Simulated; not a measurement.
Phonons of a relaxed structure of Hf by density-functional perturbation theory (low response-accuracy setting, no LO–TO term) at Γ and zone-boundary points with q components 0 or ½ of the primitive reciprocal vectors. Level of theory: PBEsol (plane waves to 420 eV, PAW, scalar-relativistic). Γ-centred k-mesh 18×18×10, Fermi–Dirac smearing 0.05 eV. The values are rounded to 5 cm⁻¹; in metals and narrow-gap cells they move by 10 % and more with mesh and smearing.

```yaml
crystal:
  lattice:
    - [3.15907, 0.00000, 0.00000]
    - [-1.57953, 2.73583, 0.00000]
    - [0.00000, 0.00000, 4.99987]
  atoms:
    - { symbol: Hf, position: [0.33333, 0.66667, 0.75000] }
    - { symbol: Hf, position: [0.66667, 0.33333, 0.25000] }
```

Space group P6₃/mmc (No. 194), hcp (Mg type).

Q: Are there soft modes? Where, and how strong?

A: No instability shows at these points (nothing beyond 15i cm⁻¹, the threshold used here). Other wavevectors were not sampled, so this does not prove stability.

Q: Give the phonon wavenumbers.

A: 
```csv
q,wavenumbers (cm⁻¹; i marks imaginary)
Γ,"0 (×3), 80 (×2), 105"
"M (½, 0, 0)","65, 70, 120, 125, 135, 140"
"A (0, 0, ½)","55 (×4), 110 (×2)"
"L (½, 0, ½)","100 (×4), 155 (×2)"
```

No spin polarisation in the result.
